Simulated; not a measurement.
Na₃Bi:
```
Na3Bi
1.0
    5.41390     0.00000     0.00000
   -2.70695     4.68857     0.00000
    0.00000     0.00000     9.63489
Na Bi
6 2
Cartesian
  0.00000   3.12571   8.83903
  2.70695   1.56286   0.79586
  2.70695   1.56286   4.02158
  0.00000   3.12571   5.61331
  0.00000   0.00000   2.40872
  0.00000   0.00000   7.22617
  2.70695   1.56286   7.22617
  0.00000   3.12571   2.40872
```

Relaxed with PBEsol. Special points in fractions of this cell's reciprocal vectors: Γ (0.000, 0.000, 0.000); M (0.500, 0.000, 0.000); K (0.333, 0.333, 0.000); A (0.000, 0.000, 0.500); L (0.500, 0.000, 0.500); H (0.333, 0.333, 0.500).

Task: List the band energies nearest the Fermi level at these points for PBEsol in a plane-wave PAW code.

Result: In eV from the Fermi level; about four levels below and three above (degenerate sets whole), none deeper than 8.9 eV; points with the same levels are listed once.

| k | below | above |
|---|---|---|
| Γ | -0.27 -0.27 -0.09 -0.09 | 1.31 3.44 3.58 3.58 |
| M | -1.42 -0.86 -0.83 -0.43 | 1.57 1.64 1.72 |
| K | -1.80 -1.80 -1.34 -1.05 -1.05 | 1.19 3.31 3.38 3.38 |
| A | -0.18 -0.18 -0.18 -0.18 | 1.11 1.11 3.37 3.37 |
| L | -0.85 -0.85 -0.65 -0.65 | 1.11 1.11 2.65 2.65 |
| H | -1.72 -1.72 -0.62 -0.62 | 1.99 1.99 2.17 2.17 |

Space group P6_3/mmc. The workflow started from a Materials Project entry (that database holds measured and hypothetical structures alike); the Crystallography Open Database files this formula in space group No. 194, but the cells were not matched. Whether it is the stable phase at ambient conditions was not checked. Symmetry was held in the PBEsol relaxation; its stability against distortions is not shown here. The pair at -0.09 eV at Γ is only half filled: filled and empty bands touch there. The Fermi level, from a 9×9×5 mesh with 0.1 eV Gaussian smearing, thus lies some 0.09 eV or more too high, which shifts all levels alike. Scalar-relativistic: spin–orbit coupling is off unless named, which matters more the heavier the elements.

Potentials: the earlier of the program's two PAW sets. The files were generated under PBE; for other functionals the program regenerates the frozen cores, and for LDA and PBEsol the local potential too.
